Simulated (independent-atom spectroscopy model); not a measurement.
X-ray reflectivity of MoS₂ / MgO

Calculated: specular X-ray reflectivity by Parratt recursion with Névot-Croce roughness and Henke factors; no beam divergence or background; θ is the grazing angle of incidence, not 2θ. Photon energy 8047.8 eV; layers from the top.

| layer | density (g/cm³) | thickness (nm) | roughness of its top (nm) |
| --- | --- | --- | --- |
| MoS₂ | 5.05 | 28 | 0.94 |
| MgO | 3.58 | substrate | 0.84 |

(θ (°), log₁₀ R): (0.090, -0.01), (0.130, -0.02), (0.170, -0.03), (0.210, -0.04), (0.250, -0.06), (0.290, -0.12), (0.330, -0.49), (0.370, -1.09), (0.410, -1.28), (0.450, -1.90), (0.490, -1.77), (0.530, -2.01), (0.570, -2.53), (0.610, -2.39), (0.650, -2.47), (0.690, -2.94), (0.730, -3.05), (0.770, -2.92), (0.810, -3.17), (0.850, -3.65), (0.890, -3.48), (0.930, -3.46), (0.970, -3.84), (1.010, -4.18), (1.050, -3.94), (1.090, -4.02), (1.130, -4.49), (1.170, -4.65), (1.210, -4.42), (1.250, -4.59), (1.290, -5.13), (1.330, -5.10), (1.370, -4.92), (1.410, -5.17), (1.450, -5.77), (1.490, -5.58), (1.530, -5.45), (1.570, -5.78), (1.610, -6.40), (1.650, -6.08)

The reflectivity stays below one half from 0.33° on. Away from its ends the grid shows 9 minima deeper than 0.02 in log₁₀ R, and log₁₀ R is -6.1 at 1.65°. Above the critical angle this step would barely resolve the fastest fringes.
